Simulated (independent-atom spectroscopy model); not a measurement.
**X-ray reflectivity of C / SiC**

Simulated: specular X-ray reflectivity by Parratt recursion with Névot-Croce roughness and Henke factors; no beam divergence or background; θ is the grazing angle of incidence, not 2θ. Photon energy 8047.8 eV; layers from the top.

| layer | density (g/cm³) | thickness (nm) | roughness of its top (nm) |
| --- | --- | --- | --- |
| C | 2.12 | 20.3 | 0.96 |
| SiC | 3.21 | substrate | 0.28 |

```
θ (°)  log₁₀ R
  0.1     0.00
 0.15     0.00
  0.2     0.00
 0.25    -0.14
  0.3    -0.96
 0.35    -1.80
  0.4    -3.15
 0.45    -2.21
  0.5    -2.34
 0.55    -3.09
  0.6    -3.89
 0.65    -3.06
  0.7    -3.10
 0.75    -3.72
  0.8    -5.16
 0.85    -3.78
  0.9    -3.70
 0.95    -4.14
    1    -5.79
 1.05    -4.46
  1.1    -4.23
 1.15    -4.50
  1.2    -5.33
 1.25    -5.07
  1.3    -4.72
 1.35    -4.84
  1.4    -5.32
 1.45    -5.47
  1.5    -5.17
 1.55    -5.18
  1.6    -5.45
 1.65    -5.67
  1.7    -5.55
 1.75    -5.51
  1.8    -5.65
 1.85    -5.83
  1.9    -5.84
 1.95    -5.81
    2    -5.89
 2.05    -6.01
  2.1    -6.07
 2.15    -6.08
  2.2    -6.12
 2.25    -6.21
  2.3    -6.27
 2.35    -6.31
  2.4    -6.35
 2.45    -6.41
  2.5    -6.48
 2.55    -6.52
  2.6    -6.57
 2.65    -6.62
  2.7    -6.68
 2.75    -6.73
  2.8    -6.78
 2.85    -6.83
  2.9    -6.88
 2.95    -6.93
    3    -6.98
 3.05    -7.03
```

The reflectivity stays below one half from 0.3° on. Away from its ends the grid shows 8 minima deeper than 0.02 in log₁₀ R, and log₁₀ R is -7.0 at 3.05°.
